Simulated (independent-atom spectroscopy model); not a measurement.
Calculated for a thin film: kinematic factor at the mean atomic weight, Rutherford cross section in the laboratory frame with L'Ecuyer screening, area = atoms × cross section. Energy loss, isotope splitting and nuclear resonances are left out, resolution is ideal, and atoms about as light as the ion give no peak. Conditions: 2 MeV ⁴He ions, scattering angle 170°.

Problem. Which composition gives this spectrum?

```
energy (keV)  relative intensity
        1215                40.1
        1557                67.2
        1736                92.2
        1749               100.0
```

In this model the signal per atom, relative to the largest, is 0.100 for the peak at 1215, 0.336 for the peak at 1557, 0.922 for the peak at 1736, 1.00 for the peak at 1749.

A. CdCu₂Sn₃S₈
B. Cd₂Cu₄SnS₆
C. Cd₂Cu₃Sn₂S₂
D. CdCu₂SnS₄

Solution. D. Assignments: 1215 S, 1557 Cu, 1736 Cd, 1749 Sn. Intensity over signal per atom gives S 40.1/0.100 ≈ 400, Cu 67.2/0.336 ≈ 200, Cd 92.2/0.922 ≈ 100, Sn 100.0/1.00 ≈ 100, in the ratio 4 : 2 : 1 : 1.
